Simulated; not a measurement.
Consider the following.

CdTe:
```
CELL_PARAMETERS angstrom
      4.25422     0.00000     0.00000
     -2.12711     3.68426     0.00000
      0.00000     0.00000     3.79374
ATOMIC_POSITIONS crystal
  Cd 0.00000 0.00000 0.00000
  Te 0.66667 0.33333 0.50000
```

This is the PBE-relaxed structure.

Question: All from PBE in a plane-wave PAW code, unless another level is named. Give the electronic character.

Answer: metallic (no gap).

Question: What about the formation energy from the elements (no fitted shifts)?

Answer: -0.13 eV/atom.

Question: Next, the density of states at the Fermi level?

Answer: 0.51 states/eV per atom (mean over ±0.08 eV).

Space group P-6m2. The cell is a constructed one: a structure type filled with these elements; neither database checked (COD, Materials Project) lists it. It is not the phase usual at ambient conditions (space group No. 216). The cell was relaxed with PBE under the symmetry of its start; its stability against distortions is not shown here. The references are the lowest solids computed at this level, not always the standard phases. Spin–orbit coupling is left out wherever it is not named.

Potentials: the later of the program's two PAW sets.
